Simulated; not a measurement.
SiO$_{2}$ in space group P4_32_12 (No. 96; Si on 4a, O on 8b) at seven volumes, the unnamed program at the PBEsol level (PAW), shape and atoms relaxed at each. One row is withheld.

```csv
V (Å³/atom),P (GPa),gap on the k-mesh (eV)
13.460,1.44,5.67
13.904,0.89,5.63
14.348,0.42,5.60
14.792,0.00,5.57
15.235,-0.38,5.54
15.679,?,?
16.123,-0.99,5.49
```

Q: Fit the shown pressures and predict the withheld one.

A: Third-order Birch–Murnaghan: P = (3/2)B₀(x^(7/2) − x^(5/2))[1 + (3/4)(B′ − 4)(x − 1)] with x = (V₀/V)^(2/3). Least squares on the six rows gives V₀ = 14.787 Å³/atom, B₀ = 13.18 GPa, B′ = 3.21. At V = 15.679, x = 0.9617 and P = -0.70 GPa. The run itself gave -0.67 GPa.

Q: Do the same for the gap.

A: A parabola in y = ln(V/V₀) gives E_g = 5.57 + (-1.0)y + (1)y² eV; at y = 0.0586 that is 5.51 eV. The run gave 5.52 eV.

The workflow started from a Materials Project entry (that database holds measured and hypothetical structures alike); the Crystallography Open Database files this formula in space group No. 96, but the cells were not matched. It is α-cristobalite, in the mirror image of the form in space group No. 92; the stable phase at ambient conditions is α-quartz (No. 152 or 154). Symmetry was held in the PBEsol relaxation; its stability against distortions is not shown here.

Potentials: the later of the program's two PAW sets.
